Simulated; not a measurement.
Total density of states per atom from plane-wave PAW PBEsol, in 0.25 eV bins, energy from the Fermi level:

```
E (eV) | states/eV/atom
    -7.85 | ########### 0.53
    -7.60 | ###### 0.32
    -7.35 | #### 0.22
    -7.10 | ## 0.12
    -6.85 | ## 0.11
    -6.60 | ## 0.12
    -6.35 | ### 0.14
    -6.10 | ##### 0.27
    -5.85 | ############## 0.68
    -5.60 | ############## 0.71
    -5.35 | ############################## 1.49
    -5.10 | ####################### 1.13
    -4.85 | ############### 0.73
    -4.60 | ############ 0.60
    -4.35 | ############ 0.59
    -4.10 | ############### 0.73
    -3.85 | ################ 0.80
    -3.60 | ############# 0.63
    -3.35 | ######################### 1.24
    -3.10 | ###################### 1.10
    -2.85 | ############## 0.71
    -2.60 | ################ 0.80
    -2.35 | ############## 0.72
    -2.10 | ########## 0.52
    -1.85 | ####################### 1.16
    -1.60 | ################### 0.93
    -1.35 | ######################## 1.18
    -1.10 | ########### 0.55
    -0.85 | ######### 0.45
    -0.60 | ######### 0.43
    -0.35 | ########### 0.55
    -0.10 | ####################### 1.13
     0.15 | ################ 0.81
     0.40 | ############## 0.71
     0.65 | #################### 0.99
     0.90 | ################### 0.92
     1.15 | ###### 0.31
     1.40 | #### 0.21
     1.65 | ## 0.12
     1.90 | ##### 0.25
     2.15 | ###### 0.29
     2.40 | ########## 0.50
     2.65 | ############ 0.62
     2.90 | ######### 0.45
     3.15 | ########## 0.48
     3.40 | ######## 0.41
     3.65 | ######## 0.38
     3.90 | ########### 0.53
     4.15 | ######## 0.38
     4.40 | ##### 0.26
     4.65 | ### 0.13
```

Task: Pick the material that matches.
A. GaNi, CsCl type
B. AlN, CsCl type
C. BaGaHO2, P4/mmm (Ba on 1d, Ga on 1a, O on 2f, H on 1b)
D. GaIr3N, anti-perovskite

Result: D, GaIr3N, anti-perovskite. Within 0.5 eV of the Fermi level: Ir 5d 78 %, N 2p 8 %, Ga 4s 5 %. Projections are on Löwdin-orthogonalised atomic valence shells; empty p or d shells of many metals are not among them.

Space group Pm-3m (anti-perovskite). The start of the workflow was typed in or built on a structure type; neither database checked (COD, Materials Project) lists it. Its standing as an ambient phase is unchecked. The PBEsol relaxation kept the symmetry of its start. At this level the phase is dynamically unstable (imaginary phonons). The workflow began spin-polarised and lost its moments. The volume moved by 17 % from the start of the relaxation. Its formation energy is positive at this level, so the cell may be metastable or incomplete. Scalar-relativistic: spin–orbit coupling is off unless named, which matters more the heavier the elements.

Potentials: the earlier of the program's two PAW sets. The files were generated under PBE; for other functionals the program regenerates the frozen cores, and for LDA and PBEsol the local potential too.
